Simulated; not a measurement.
# Profile along the Pt–Fe line in Fe3Pt (Cu3Au type)

Fe$_{3}$Pt (Cu3Au type)

```xyz
4
Lattice="3.6708 0.0000 0.0000 0.0000 3.6708 0.0000 0.0000 0.0000 3.6708" Properties=species:S:1:pos:R:3 pbc="T T T"
Pt     1.8354     1.8354     1.8354
Fe     0.0000     0.0000     1.8354
Fe     1.8354     0.0000     0.0000
Fe     0.0000     1.8354     0.0000
```

Fields along a shortest Pt–Fe line of a {110} plane (2.60 Å), from Pt to Fe, interpolated on the slice's grid (step about 0.2 Å). Method: PBEsol (plane waves to 420 eV, PAW, scalar-relativistic). k mesh 13×13×13. Inside the PAW spheres the values are not all-electron values, and peaks at nuclei hang on which shells count as valence. Fe3Pt was relaxed with its symmetry unable to fall. Relaxed Fe3Pt ends ferromagnetic. Spin-orbit coupling is left out, though Pt is heavy. The relaxation of Fe3Pt began in I4/mmm and ended in this group. The magnetic order is the one the run started from; other orders were not tried.

| distance from Pt (Å) | valence electron density (e/Å³) | spin density, up minus down (e/Å³) | electron localisation function | ELF of the up spins | ELF of the down spins |
|---|---|---|---|---|---|
| 0.00 | 12.06 | 0.15 | x | x | x |
| 0.13 | 11.72 | 0.14 | x | x | x |
| 0.26 | 10.67 | 0.14 | x | x | x |
| 0.39 | 8.89 | 0.14 | x | x | x |
| 0.52 | 6.59 | 0.14 | 0.65 | 0.64 | 0.65 |
| 0.65 | 4.28 | 0.12 | 0.58 | 0.58 | 0.58 |
| 0.78 | 2.41 | 0.08 | 0.48 | 0.49 | 0.47 |
| 0.91 | 1.27 | 0.04 | 0.38 | 0.39 | 0.37 |
| 1.04 | 0.75 | 0.01 | 0.32 | 0.32 | 0.33 |
| 1.17 | 0.52 | 0.00 | 0.32 | 0.29 | 0.35 |
| 1.30 | 0.42 | 0.00 | 0.32 | 0.27 | 0.39 |
| 1.43 | 0.39 | 0.01 | 0.26 | 0.21 | 0.31 |
| 1.56 | 0.42 | 0.04 | 0.18 | 0.18 | 0.19 |
| 1.69 | 0.59 | 0.10 | 0.16 | 0.19 | 0.12 |
| 1.82 | 1.21 | 0.23 | 0.24 | 0.27 | 0.19 |
| 1.95 | 2.91 | 0.54 | 0.37 | 0.37 | 0.38 |
| 2.08 | 6.71 | 1.17 | 0.53 | 0.49 | 0.60 |
| 2.21 | 13.26 | 2.33 | x | x | x |
| 2.34 | 22.50 | 4.14 | x | x | x |
| 2.47 | 31.65 | 5.96 | x | x | x |
| 2.60 | 35.58 | 6.79 | x | x | x |

x: too close to a nucleus for the ELF to mean much.

Density on the Pt–Fe line (2.60 Å) at its density minimum, 1.4 Å from Pt: 0.39 e/Å³. ELF at that point: 0.3.
